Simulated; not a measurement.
KNbO3 (cubic perovskite)

```xyz
5
Lattice="4.0264 0.0000 0.0000 0.0000 4.0264 0.0000 0.0000 0.0000 4.0264" Properties=species:S:1:pos:R:3 pbc="T T T"
K      0.0000     0.0000     0.0000
Nb     2.0132     2.0132     2.0132
O      0.0000     2.0132     2.0132
O      2.0132     2.0132     0.0000
O      2.0132     0.0000     2.0132
```

The slice is a {110} plane (indices of the conventional cell) through the point (0.500, 0.000, 0.500) (fractional), spanned by u = [100] and v = [011] in vectors of this cell: u (4.03 Å) and v (5.69 Å, at 90° to u). It covers one period; positions are fractions (u, v).

These are PBE (plane waves to 420 eV, PAW, scalar-relativistic) values and carry that method's errors. k mesh 8×8×8. These are valence fields of a PAW run, semicore shells included where kept as valence: close to a nucleus they are smooth pseudo fields. KNbO3 is run without spin polarisation. KNbO3 was relaxed with its symmetry unable to fall. This is a high-temperature form of KNbO3.

Task: Predict the map of the electron localisation function (ELF) on the slice.

Result: 
```
v \ u  0.00  0.13  0.26  0.39  0.52  0.65  0.78  0.91
-----  ----  ----  ----  ----  ----  ----  ----  ----
0.94      x  0.83  0.44  0.02  0.01  0.05  0.67  0.80
0.84   0.67  0.53  0.08  0.02  0.02  0.02  0.21  0.61
0.75   0.08  0.07  0.03  0.03  0.03  0.03  0.04  0.08
0.66   0.67  0.53  0.08  0.02  0.02  0.02  0.21  0.61
0.56      x  0.83  0.44  0.02  0.01  0.05  0.67  0.80
0.47      x  0.82  0.53  0.02  0.01  0.08  0.72     x
0.38   0.81  0.72  0.17  0.02  0.02  0.03  0.39  0.78
0.28   0.14  0.10  0.04  0.03  0.03  0.03  0.05  0.12
0.19   0.37  0.26  0.05  0.02  0.03  0.03  0.10  0.32
0.09   0.81  0.80  0.31  0.02  0.01  0.03  0.56  0.83
0.00      x  0.81  0.55  0.03  0.01  0.09  0.73     x
```

Values: electron localisation function (ELF). Points within 0.4 Å of a nucleus are blanked (x), as the pseudised field means little there.
